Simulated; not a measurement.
Cu$_{3}$Pt (Cu3Au type, space group No. 221) under volume change, plane-wave PAW PBE, scaled uniformly.

```csv
V (Å³/atom),E − E(relaxed) (meV/atom),P (GPa)
11.789,66.6,20.17
12.178,27.7,12.18
12.566,6.5,5.53
12.955,0.0,-0.01
13.344,5.8,-4.60
13.732,21.7,-8.41
14.121,46.0,-11.57
```

**Question.** What does a third-order Birch–Murnaghan fit give for V₀, B₀ and B′?

**Answer.** V₀ = 12.95 Å³/atom, B₀ = 168 GPa, B′ = 5.2.

Space group Pm-3m (Cu3Au type). The workflow started from an entry of the Crystallography Open Database (COD). Its standing as an ambient phase is unchecked. The cell was relaxed with PBE under the symmetry of its start; whether a distortion lowers the energy is not shown. The run is not spin-polarised. Spin–orbit coupling is left out wherever it is not named.

Potentials: the later of the program's two PAW sets.
